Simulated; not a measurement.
## La3In single point

The input, for the program (plane waves, PAW):

```yaml
crystal:
  lattice:
    - [5.17928428, 0.09326548, 0.06822495]
    - [0.09326548, 5.2160851, -0.01422782]
    - [0.06822495, -0.01422782, 5.05723019]
  atoms:
    - { symbol: La, position: [0.973802, 0.51069, 0.521266] }
    - { symbol: La, position: [0.468013, 0.012146, 0.511697] }
    - { symbol: La, position: [0.571947, 0.515571, 0.99491] }
    - { symbol: In, position: [0.97634, 0.98049, 0.990717] }
kpoints:
  mp_grid: { grid: [4, 4, 4], shift: [0.5, 0.5, 0.5] }
magnetization:
  spin_polarized: false
scf:
  occupations: { method: cold, width: 0.03 }
  lower_state_search: "off"
  max_iter: 200
hamiltonian:
  pseudopotentials: { kind: paw }
  xc: r2scan
basis:
  ecutwfc: 500
  fft_grid_basis: typed
output:
  forces: true
  stress: true
  eigenvalues: true
  bader: true
  populations: true
  elf: true
  write_potential: true
  volumetric_format: npy
  dos:
    e_range: [-12, 8]
    de: 0.05
    projected: { site_lists: { In: [In], La: [La] } }
checkpoint:
  read: saved_state
```

The saved state is an earlier solution for the same cell, perhaps on another mesh. 

Excerpt of what it printed:

```
La: projections on atomic orbitals take those of the free atom [Kr 4d10] 4f0 5s2 5p6 5d1 6s2, of charge +0.00 (hamiltonian.pseudopotentials.projection_atoms); the dataset's partial waves leave at most 1.9e-5 of an orbital's norm unspanned inside its sphere
Pseudopotentials: kind: paw
Pseudopotential: La, paw, valence charge 11, recommended cutoff 500 eV (meta_gga), La.paw
Pseudopotential: In, paw, valence charge 13, recommended cutoff 500 eV (meta_gga), In.paw
Functional definition: r2SCAN
  exchange = r2scan_x(k0 = k0, k1 = k1, a1 = a1)
  correlation = r2scan_c
Crystal: 4 atoms, lattice volume = 136.555 Å³
Basis set: ecut = 500 eV, 3463 PW (Γ), exchange–correlation on 160×160×160 points (64 copies of the dense FFT grid, shifted against one another)
Bands: 28, of which v1, the nominal top of the filled ones, is band 23 counted from 1 (22 counted from 0)
Symmetry: 1 space group operations
Space group: P1 (ITA 1), of the structure as read, at distance tolerance 5.1e-5 Å
k-points: 32 of 64 (time reversal used)
Initial density: read from a saved state, or passed on in memory by an earlier SCF of this step, an earlier step, the calling program or the single point that the run made first
Functional: x = r2scan, c = r2scan; τ floored in thin density (d = 2e-4 eV/Å³)
SCF iter   1: F=—  Δρ=4.68e-4  dr2=9.69e-5  dr2_τ=6.66e-4
SCF iter   2: F=—  S|Δr|=    0.00e0  Δρ=2.50e-4  dr2=3.52e-5  dr2_τ=1.97e-5
SCF iter   3: F=—  S|Δr|=    0.00e0  Δρ=4.15e-5  dr2=4.40e-6  dr2_τ=1.86e-7
SCF iter   4: F=—  S|Δr|=    0.00e0  Δρ=1.48e-5  dr2=4.69e-7  dr2_τ=2.43e-8
SCF iter   5: F=-24407.1378 eV  S|Δr|=    0.00e0  Δρ=4.59e-6  dr2=4.90e-8  dr2_τ=2.19e-9
Free energy (F): -24407.1378 eV
Harris-Foulkes:  -24407.1378 eV  (|F-HF|=1.89e-8)
Internal energy: -24407.1374 eV  (E = F + TS)
E sigma→0 (E₀):  -24407.1376 eV
Entropy (-TS):   -0.0004 eV (-0.101 meV/atom)
Fermi energy:    10.9257 eV
Step filling:    the computed levels leave a gap of 0.0004 eV = 0.0 smearing widths at the electron count; against every level under it full and every level over it empty, smearing changes F+E_penalty+E_count by -0.624 meV and its σ→0 estimate by -0.490 meV
--- Forces (eV/Å), atoms counted from 1 ---
  atom   1  La     0.5755    -0.1419    -0.2710
  atom   2  La    -0.0204    -0.0072    -0.2907
  atom   3  La    -0.9042    -0.2429     0.2655
  atom   4  In     0.3492     0.3920     0.2962
--- Stress (GPa, compression-positive) ---
       -1.0494       0.1521      -0.8118
        0.1521      -0.6305       0.3607
       -0.8118       0.3607      -1.4428
  P = ⅓ Tr σ = -1.0409 GPa (-10.409 kbar)
--- Löwdin populations: 4 sites ---
  site symbol       q [e]
     0     La     10.8363
     1     La     10.7152
     2     La     10.8947
     3     In     13.5014
  spilling = 0.0011 (of n_electrons = 46.0000)
--- Bader charges: 4 sites ---
  site symbol  charge [e]  shift [e]
     0     La      0.5160     0.0000
     1     La      0.7101     0.0000
     2     La      0.4532     0.0000
     3     In     -1.6793     0.0000
```

Origin: a known structure type with other elements, at an estimated volume, so it need not be a known compound. Caveats: the k mesh is coarse if the cell is a metal; f levels without a U or exact exchange are poorly placed.

Run time: the run behind this (4 atoms in its input) needed 86 s of wall time on one thread (processor not recorded). The program was a development build.
